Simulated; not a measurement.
### Question
Top zone-centre frequency (without the LO–TO term) from LDA minus that from r²SCAN (% of the latter), each on its own relaxed cell (plane waves, PAW; no spin–orbit coupling, no Hubbard U), over 14 phases of the class «crystals with elements from indium on»: what sign and size do you expect?

### Answer
Mean 5 %, median 4 %, mean absolute 5 %; the middle ten of the 14 lie between 0 and 13 %, and 86 % are above zero.

Some cases that may be named, with their rank among the 14 from the lowest: VBiO4, C2 (V on 2a, Bi on 2b, O on 4c, O on 4c) -2 % (rank 1); ZnSnN2, Pna2_1 (Zn on 4a, Sn on 4a, N on 4a, N on 4a) -1 % (rank 2); BaS, rock salt 4 % (rank 7); PbF2, fluorite 4 % (rank 8); NaI, rock salt 13 % (rank 13); KI, rock salt 14 % (rank 14).

The phases are those computed here (of each formula those with measured values and the lowest at some level), not a balanced benchmark, and neither functional is the truth. Pairs that end in unlike spin orders or unlike minima (c/a over 6 % apart, 30 % for weakly bound crystals), magnets with 4f shells, solids of gases and phases set aside for tests are left out, and so are metals.

1 hold 4f electrons in the valence, where a lower state may exist.

Not the usual ambient phase: VBiO4, C2 (V on 2a, Bi on 2b, O on 4c, O on 4c). All cells were relaxed under the symmetry of their starts (and spin orders); stability against distortions was not tested throughout. Named crystals with no word on spin ran without spin polarisation. Spin–orbit coupling is left out wherever it is not named.

Potentials: the later of the program's two PAW sets.

The program is a plane-wave DFT code.
